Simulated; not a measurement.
HgS (zinc blende) is sheared across one {111} plane, shuffle cut: the third cell vector gains the shift, so faults repeat every 10.4 Å. The cut lies between planes 2.59 Å apart; the cell height is held.

```xyz
6
Lattice="4.2367 0.0000 0.0000 2.1183 3.6691 0.0000 0.0000 0.0000 10.3777" Properties=species:S:1:pos:R:3 pbc="T T T"
S      4.2367     2.4460     9.0805
S      2.1183     1.2230     2.1620
S      2.1183     3.6691     5.6212
Hg     0.0000     0.0000     8.2157
Hg     4.2367     2.4460     1.2972
Hg     2.1183     1.2230     4.7564
```

In-plane vectors a = (4.237, 0.000) Å, b = (2.118, 3.669) Å, area 15.54 Å². The shift is s times the vector a + b (length 7.338 Å), so s = 1 restores the start. Atoms relax along the normal only. γ = [E(shift) − E(0)] / area.

Calculation: PBE (plane waves to 420 eV, PAW, scalar-relativistic). k mesh 8×8×3 (Γ-centred), Fermi-Dirac smearing 0.05 eV. E is the zero-smearing estimate. Stress and pressure are positive under compression. With partly filled bands, the k mesh leaves noise in γ, roughly 0.02 J/m² as judged from a few cases. Faults lie only 10.4 Å apart, and holding the cell height raises γ above its relaxed value. At this level the bands of HgS touch or barely overlap. HgS was relaxed with its symmetry unable to fall. Spin-orbit coupling is left out, though Hg is heavy. The zero of γ is zero shift.

Problem. Give the computed γ (meV/Å²) and σ normal to the fault (GPa) at s = 0.083, 0.333, 0.583, 0.833, 0.917.

Solution. 
| s | γ (meV/Å²) | σ normal to the fault (GPa) |
|---|---|---|
| 0.083 | 4 | -0.3 |
| 0.333 | 38 | 1.2 |
| 0.583 | 28 | -0.9 |
| 0.833 | 13 | -1.1 |
| 0.917 | 3 | -0.4 |

(The slope of γ gives the shear force per area between the displaced halves; near zero shift its curvature is an elastic stiffness.)
